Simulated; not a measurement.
AlIr (rock salt), relaxed with PBEsol (plane waves, PAW): a = 4.999 Å, b = 4.999 Å, c = 4.999 Å, α = 90.00°, β = 90.00°, γ = 90.00°.

| Quantity | Result |
|---|---|
| ΔH_f (eV/atom) | 0.04 |
| B₀ by P(V) fit (GPa) | 168 |

Problem. The same phase is relaxed and computed with r²SCAN in the same code. What are the cell and these values now?

Solution. a = b = c = 5.0067 Å, α = β = γ = 90.00°.

ΔH_f (eV/atom): -0.04
B₀ by P(V) fit (GPa): 167

Typed or built starts, not in the databases checked: AlIr, rock salt. Unstable at this level: AlIr, rock salt with PBEsol; AlIr, rock salt with r²SCAN. All cells were relaxed under the symmetry of their starts (and spin orders); stability against distortions was not tested throughout. Named crystals with no word on spin ran without spin polarisation. Scalar-relativistic: spin–orbit coupling is off unless named, which matters more the heavier the elements.

Potentials: the earlier of the program's two PAW sets. The files were generated under PBE; for other functionals the program regenerates the frozen cores, and for LDA and PBEsol the local potential too.

The program is a plane-wave DFT code.

Formation energies count from the lowest solids of the elements computed at the same level, not from gases.
